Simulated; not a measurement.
Formation energy of AcS, relaxed from a wurtzite start to space group P6_3/mmc (read at 0.02 Å)

Method: PBEsol, scalar-relativistic; no spin polarisation; PAW, 600 eV, Γ-centred 8×8×6 mesh, 0.05 eV Gaussian smearing. The datasets are the program's generated set soft_2.

This is a trial structure made by placing the elements on a prototype's sites, so it needn't be the stable form.

It takes space group P6_3/mmc (No. 194, hexagonal). The conventional cell has a = 5.064 Å, b = 5.064 Å, c = 5.989 Å, α = 90.00°, β = 90.00°, γ = 120.00°. Around Ac (site symmetry -6m2) lie 5 S at 2.92 to 2.99 Å. S (site symmetry -6m2) has 5 Ac at 2.92 to 2.99 Å as nearest neighbours. (Shells end 15 % past the nearest neighbour.)

The elements were computed in their standard states with the same datasets, cutoff and functional (metals past bismuth relaxed, though not below 94.5 % of their measured volumes, the rest of the way estimated from pressure and bulk modulus). Absolute energies hang on the potentials; compare differences alone.

Energy of the relaxed cell (4 atoms, smearing extrapolated to zero): -33493.719 eV. Elements, in eV/atom: Ac -15858.377, S -884.892.

Task: What is the formation energy?

Result: [-33493.719 − (2 × -15858.377 + 2 × -884.892)] / 4 = -1.80 eV/atom, or -173 kJ per mole of atoms.

The value is for 0 K, without zero-point energy. Uncorrected semilocal values for oxides, chalcogenides and halides often miss by tenths of an eV an atom. A negative value shows stability against the elements alone, not against other compounds or structures.

A formal count (Ac³⁺, S²⁻) leaves 1 electron a formula unit beyond the anions' closed shells. It goes into the bands above the anion p states, which fits the metal found.

No spin–orbit coupling, a notable omission for heavy elements.

Wall-clock times with 4 atoms in the input, where recorded: PBEsol fixed-volume relaxation (4 runs), 12 to 14 s each; PBEsol single point, 18 s. They ran on 4 threads of Intel Xeon Platinum 8375C (Ice Lake). Launch command: `dft run input.yaml --threads 4 --pin off --max-ram 4096MiB --backend cpu --events-out ev --progress --plain --runs-dir out`. Each time covers all that its run computed. The hosts were shared with other jobs. The program was a development build.
